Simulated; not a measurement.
## How far is this Sr3NbO2 from the hull?

Method: DFT PBE, scalar-relativistic, plane waves, PAW. Settings: cutoff 420 eV, Γ-centred meshes spaced at most about 0.3 Å⁻¹, and about 0.25 Å⁻¹ or finer for metals (2π included), Gaussian smearing. Spin is collinear in cells that carry moments; the others ran without spin or lost their moments.

Energies over the elements count from the elements' standard structures at the same level (O₂ as a molecule), with no fitted energy shifts.

Temperature and zero-point effects are left out. The magnetic state reached may not be the lowest.

The competitors are the elements and 22 reference phases of this chemical system (from databases or known types, among them Nb12O29, Nb2O3, Nb2O5, Nb2O7, Nb3O, Nb4O5, NbO, NbO2), relaxed at the same level; some compounds that the Crystallography Open Database lists (Sr5Nb5O16) aren't among them, so the margin is a lower bound.

The candidate was reached from: random cell.

```cif
data_structure
_symmetry_space_group_name_H-M 'P6/mmm'
_symmetry_Int_Tables_number 191
_cell_length_a 6.9339
_cell_length_b 6.9339
_cell_length_c 3.2608
_cell_angle_alpha 90.000
_cell_angle_beta 90.000
_cell_angle_gamma 120.000
_cell_volume 135.77
loop_
_atom_site_label
_atom_site_type_symbol
_atom_site_symmetry_multiplicity
_atom_site_Wyckoff_symbol
_atom_site_fract_x
_atom_site_fract_y
_atom_site_fract_z
_atom_site_occupancy
Sr1 Sr 3 f 0.50000 0.00000 0.00000 1
Nb1 Nb 1 b 0.00000 0.00000 0.50000 1
O1 O 2 d 0.33333 0.66667 0.50000 1
```

The lowest competing mixture at this composition:

```tsv
phase	space group	source	share of atoms	ΔE_f (eV/atom)
Sr	-	element	0.1667	0.000
Nb	-	element	0.1667	0.000
SrO	Fm-3m (No. 225)	COD	0.6667	-2.719
```

Task: What are the hull's energy here, the candidate's formation energy and its margin?

Result: The hull lies at -1.813 eV/atom, the weighted sum of the last column. The candidate has -1.141 eV/atom, which is at least 0.67 eV/atom above it. The candidate matches no cell in the subsets of the Crystallography Open Database and the Materials Project at hand. A phase this far over the hull is unlikely to be made. It carries parallel moments up to 2.4 μB.
